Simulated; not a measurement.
BaC2:
```xyz
3
Lattice="2.6005 1.5014 2.4729 -2.6005 1.5014 2.4729 0.0000 -3.0028 2.4729" Properties=species:S:1:pos:R:3 pbc="T T T"
Ba     0.0000     0.0000     0.0000
C      0.0000     0.0000     4.3379
C      0.0000     0.0000     3.0807
```

Relaxed with r²SCAN. Special points in fractions of this cell's reciprocal vectors: Γ (0.000, 0.000, 0.000); T (0.500, 0.500, 0.500); H2 (0.588, 0.412, 0.500); H0 (0.500, -0.412, 0.412); L (0.500, 0.000, 0.000); S0 (0.456, -0.456, 0.000); S2 (0.544, 0.000, 0.456); F (0.500, 0.000, 0.500).

List the band energies nearest the valence-band maximum at these points for plane-wave PAW r²SCAN.

In eV from the valence-band maximum; about four levels below and three above (degenerate sets whole), none deeper than 8.9 eV; points with the same levels are listed once.

| k | below | above |
|---|---|---|
| Γ | -2.76 -2.00 -0.78 -0.78 | 1.79 1.79 5.85 5.85 |
| T | -5.07 -2.98 -2.98 0.00 | 7.10 7.10 7.81 7.81 |
| H2 | -4.92 -2.84 -2.74 -0.02 | 6.15 6.62 7.22 |
| L | -4.28 -1.90 -1.30 -0.72 | 3.44 4.23 6.11 |
| S0 | -3.65 -1.90 -1.51 -1.03 | 3.05 4.87 5.39 |
| F | -3.65 -1.85 -1.54 -1.01 | 2.97 4.77 5.38 |

Space group R-3m. The workflow started from a Materials Project entry (that database holds measured and hypothetical structures alike); the Crystallography Open Database copy checked does not list it. Whether it is the stable phase at ambient conditions was not checked. The r²SCAN relaxation kept the symmetry of its start; phonons on a q-mesh show no instability. Scalar-relativistic: spin–orbit coupling is off unless named, which matters more the heavier the elements.

Potentials: the later of the program's two PAW sets.
